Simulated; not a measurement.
## Rb₄Br₃ and its competing phases

Computed with DFT PBE, scalar-relativistic, plane waves, PAW. All cells share a 420 eV cutoff and Γ-centred k meshes spaced at most about 0.3 Å⁻¹ (about 0.25 or finer for metals, 2π included). No spin polarisation.

Formation energies are uncorrected and refer to the elements' standard structures at the same level. The references include crystalline Br.

All energies are static (0 K, no zero-point motion). In Rb4Br3 Pm-3m an odd number of electrons in the primitive cell allows no gap without spin; a larger cell or a magnetic state could open one. A magnetic state wasn't ruled out in cells without spin, among them Rb4Br3 Pm-3m. The reference form of Br is held partly by dispersion forces, which this level lacks.

The competitors are the elements and 2 reference phases of this chemical system (from databases or known types: RbBr, RbBr3), relaxed at the same level; other known phases may be missing.

The candidate was reached from: random cell.

```xyz
7
Lattice="7.2426 0.0000 0.0000 0.0000 7.2426 0.0000 0.0000 0.0000 7.2426" Properties=species:S:1:pos:R:3 pbc="T T T"
Rb    3.6213    0.0000    0.0000
Rb    0.0000    3.6213    0.0000
Rb    0.0000    0.0000    3.6213
Rb    0.0000    0.0000    0.0000
Br    0.0000    3.6213    3.6213
Br    3.6213    0.0000    3.6213
Br    3.6213    3.6213    0.0000
```

Task: Where does it stand against these competitors?

Result: Not stable. Its formation energy is -0.985 eV/atom. The lowest competing mixture at this composition is this:

| phase | space group | source | share of atoms | ΔE_f (eV/atom) |
| --- | --- | --- | --- | --- |
| Rb | - | element | 0.1429 | -0.0019 |
| RbBr | Fm-3m (No. 225) | textbook type | 0.8571 | -1.770 |

The lowest database cell of Rb (-0.0019) lies slightly below the reference, hence the non-zero entry.

The mixture lies at -1.517 eV/atom, and the candidate lies 0.53 eV/atom above it. The candidate matches no cell in the subsets of the Crystallography Open Database and the Materials Project at hand. A phase this far over the hull is unlikely to be made.
